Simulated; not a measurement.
With plane-wave PAW PBEsol, LiNbO$_{2}$ in the hexagonal phase (P6_3/mmc; Li on 2a, Nb on 2d, O on 4f) relaxes to a = 2.892 Å, c = 10.393 Å. Li has 6 nearest neighbours from 2.11 Å (octahedral); Nb has 6 nearest neighbours from 2.13 Å (trigonal prismatic); O has 6 nearest neighbours from 2.11 Å (octahedral). Its formation energy from the elements is -2.46 eV/atom, with no fitted shifts.

The Kohn–Sham gap is 1.66 eV (direct). The valence maximum lies at Γ and the conduction minimum at Γ. HSE06 on the same cell gives 2.44 eV. Gap from PBEsol with spin–orbit coupling: 1.61 eV. The hole mass is 0.48, 0.48, 2.0 mₑ (principal values).

An equation-of-state fit gives a bulk modulus of 155 GPa. The relaxed-ion elastic constants in GPa are C11 = 444, C12 = 120, C13 = 43.5, C33 = 253, C44 = 62.2. The elastic constants imply a Debye temperature near 673 K. Perturbation theory gives ε∞ = 10.9 (xx = yy), 3.86 (zz). Born charges are Li +1.32, Nb +2.15, O -1.74 e.

The first step of the workflow began from a Materials Project structure, measured or hypothetical; the Crystallography Open Database files this formula in space group No. 194, but the cells were not matched. Whether it is the stable phase at ambient conditions was not checked. Symmetry was held in the PBEsol relaxation; whether a distortion lowers the energy is not shown. No spin polarisation was allowed. The references are the lowest solids computed at this level, not always the standard phases (solids in place of the gases). Scalar-relativistic: spin–orbit coupling is off unless named, which matters more the heavier the elements.

Potentials: the later of the program's two PAW sets.
